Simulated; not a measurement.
MoW:
```
CELL_PARAMETERS angstrom
      0.00000     2.58997     2.58997
      2.58997     0.00000     2.58997
      2.58997     2.58997     0.00000
ATOMIC_POSITIONS crystal
  Mo 0.00000 0.00000 0.00000
  W  0.50000 0.50000 0.50000
```

Relaxed with PBEsol. Special points in fractions of this cell's reciprocal vectors: Γ (0.000, 0.000, 0.000); X (0.500, 0.000, 0.500); U (0.625, 0.250, 0.625); K (0.375, 0.375, 0.750); L (0.500, 0.500, 0.500); W (0.500, 0.250, 0.750).

Question: List the band energies nearest the Fermi level at these points for PBEsol with spin–orbit coupling (plane waves, PAW).

Answer: In eV from the Fermi level; about four levels below and three above (degenerate sets whole), none deeper than 8.9 eV; points with the same levels are listed once.

```tsv
k	below	above
Γ	-4.05 -4.05 -4.05 -4.05 -3.87 -3.87	4.29 4.29 4.29 4.29
X	-2.54 -2.54 -0.40 -0.40	0.63 0.63 0.78 0.78
U	-2.44 -2.44 -0.24 -0.24	1.64 1.64 1.92 1.92
L	-1.19 -1.19 -0.86 -0.86	0.35 0.35 0.50 0.50
W	-0.47 -0.47 -0.47 -0.47	0.89 0.89 1.39 1.39
```

Space group Fm-3m (rock salt). The start of the workflow was typed in or built on a structure type; neither database checked (COD, Materials Project) lists it. Whether it is the stable phase at ambient conditions was not checked. The PBEsol relaxation kept the symmetry of its start. At this level the phase is mechanically unstable. The run is not spin-polarised. Its formation energy is positive at this level, so the cell may be metastable or incomplete.

Potentials: the earlier of the program's two PAW sets. The files were generated under PBE; for other functionals the program regenerates the frozen cores, and for LDA and PBEsol the local potential too.
